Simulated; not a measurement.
## Is this K2TaO3 stable against decomposition?

Level of theory: DFT PBE, scalar-relativistic, plane waves, PAW. All cells share a 420 eV cutoff and Γ-centred k meshes spaced at most about 0.3 Å⁻¹ (about 0.25 or finer for metals, 2π included). No spin polarisation.

Formation energies are uncorrected and refer to the elements' standard structures at the same level (O₂ as a molecule).

These are static total energies at zero pressure. Spin–orbit coupling, which can matter for Ta, is left out. In K2TaO3 R-3m an odd number of electrons in the primitive cell allows no gap without spin; a larger cell or a magnetic state could open one. A magnetic state wasn't ruled out in cells without spin, among them K2TaO3 R-3m.

The competitors are the elements and 16 reference phases of this chemical system (from databases or known types, among them K2Ta15O32, K2Ta4O11, K3Ta8O21, KTa5O13, KTaO3, Ta2O3, Ta2O5, Ta4O), relaxed at the same level; some compounds that the Crystallography Open Database lists (Ta2O, Ta3O8) aren't among them, so the margin is a lower bound.

The candidate was reached from: Er2AlFe3 type (R-3m).

```
K Ta O
1.0
     2.88444    1.66533    2.87811
    -2.88444    1.66533    2.87811
     0.00000   -3.33067    2.87811
K Ta O
2 1 3
Direct
  0.64014 0.64014 0.64014
  0.35986 0.35986 0.35986
  0.00000 0.00000 0.00000
  0.50000 0.00000 0.00000
  0.00000 0.50000 0.00000
  0.00000 0.00000 0.50000
```

The lowest competing mixture at this composition:

```
phase      space group   source  share of atoms  ΔE_f (eV/atom)
    K                -  element          0.1667         -0.0013
KTaO3  Pm-3m (No. 221)      COD          0.8333          -2.658
```

The lowest database cell of K (-0.0013) lies slightly below the reference, hence the non-zero entry.

Q: What are the hull's energy here, the candidate's formation energy and its margin?

A: The hull lies at -2.215 eV/atom, the weighted sum of the last column. The candidate has -1.544 eV/atom, which is at least 0.67 eV/atom above it. The candidate matches no cell in the subsets of the Crystallography Open Database and the Materials Project at hand. A phase this far over the hull is unlikely to be made.
